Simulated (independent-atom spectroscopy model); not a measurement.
## MnBr₂: ion backscattering

Material: MnBr₂, density 4.559 g/cm³ (from a cell in the Crystallography Open Database). Simulated ion backscattering from a thin film (Rutherford cross sections with L'Ecuyer screening, mean atomic weights, no energy loss or resonances); ideal resolution, and atoms about as light as the ion give no peak.

Input settings:

```yaml
task: "rbs"
elements: ["Mn", "Br"]
counts: [1, 2]
density: 4.559   # g/cm^3
ion: "Li"
ion_energy: 2.0   # MeV
scattering_angle: 165   # deg
```

Conditions: 2 MeV ⁷Li ions, scattering angle 165°.

```
energy (keV)  assignment  relative intensity  kinematic factor  cross section (b/sr)
        1207          Mn                25.2            0.6035                  1.82
        1415          Br               100.0            0.7074                  3.61
```

**Question.** How do the shares of the listed intensity compare with the atomic fractions?

**Answer.** Br: 79.9 % of the intensity, 66.7 % of the atoms; Mn: 20.1 % of the intensity, 33.3 % of the atoms. The Rutherford cross section grows roughly as Z².
